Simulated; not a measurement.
MnBr$_{2}$ in space group R-3m (No. 166; Mn on 3a, Br on 6c) at seven volumes, plane-wave PAW r²SCAN+D4, shape and atoms relaxed at each. One row is withheld.

| V (Å³/atom) | P (GPa) | gap on the k-mesh (eV) |
|---|---|---|
| 24.619 | 2.60 | 2.23 |
| 25.430 | 1.48 | 2.34 |
| 26.242 | 0.62 | 2.43 |
| 27.053 | 0.00 | 2.51 |
| 27.865 | -0.43 | 2.57 |
| 28.677 | ? | ? |
| 29.488 | -0.79 | 2.64 |

Problem. Fit the shown pressures and predict the withheld one.

Solution. Third-order Birch–Murnaghan: P = (3/2)B₀(x^(7/2) − x^(5/2))[1 + (3/4)(B′ − 4)(x − 1)] with x = (V₀/V)^(2/3). Least squares on the six rows gives V₀ = 27.064 Å³/atom, B₀ = 16.52 GPa, B′ = 11.85. At V = 28.677, x = 0.9621 and P = -0.66 GPa. The run itself gave -0.67 GPa.

Problem. Do the same for the gap.

Solution. A parabola in y = ln(V/V₀) gives E_g = 2.51 + (2.2)y + (-8)y² eV; at y = 0.0579 that is 2.61 eV. The run gave 2.61 eV.

The workflow started from a Materials Project entry (that database holds measured and hypothetical structures alike); the Crystallography Open Database copy checked does not list it. COD files the formula under space group No. 164. Whether it is the stable phase at ambient conditions was not checked. Symmetry was held in the r²SCAN+D4 relaxation; its stability against distortions is not shown here. The final state is ferromagnetic, chosen from 4 collinear starts compared on coarse meshes (ties went to the first, and starts can fall back to one state), not a proven ground state. Other orbital occupations within this spin state were not tried. No Hubbard U is applied. Scalar-relativistic: spin–orbit coupling is off unless named, which matters more the heavier the elements.

Potentials: the later of the program's two PAW sets.
